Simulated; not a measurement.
FeBiO3 in space group R3c (No. 161; Fe on 6a, Bi on 6a, O on 18b), plane-wave PAW r²SCAN, all energies at zero smearing, with the estimated change up to a 700 eV cutoff added, with one set of potentials and settings (totals compare only within such a set). Cell of 10 atoms (2 Fe, 2 Bi, 6 O): -37204.609 eV.

```
element                             reference phase  E (eV/atom)
-------  ------------------------------------------  -----------
Fe       Im-3m, 1 atoms in the cell, spin-polarised   -4485.8961
Bi                        R-3m, 2 atoms in the cell  -12411.0586
O         C2/m, 4 atoms in the cell, spin-polarised    -566.0281
```

Formation energy per atom, worked out: (-37204.609 − 2×(-4485.8961) − 2×(-12411.0586) − 6×(-566.0281))/10 = -1.453 eV/atom (-140 kJ per mol of atoms), at 0 K, without zero-point energy or fitted corrections.

Symmetry was held in the r²SCAN relaxation, as lowered by the spin order. The final state is antiferromagnetic, chosen from 4 collinear starts compared on coarse meshes (ties went to the first, and starts can fall back to one state), not a proven ground state. Textbook magnetic order: antiferromagnetic. Other orbital occupations within this spin state were not tried. No Hubbard U is applied. The references are the lowest solids computed at this level, not always the standard phases (solids in place of the gases). Spin–orbit coupling is left out wherever it is not named.

Potentials: the later of the program's two PAW sets.
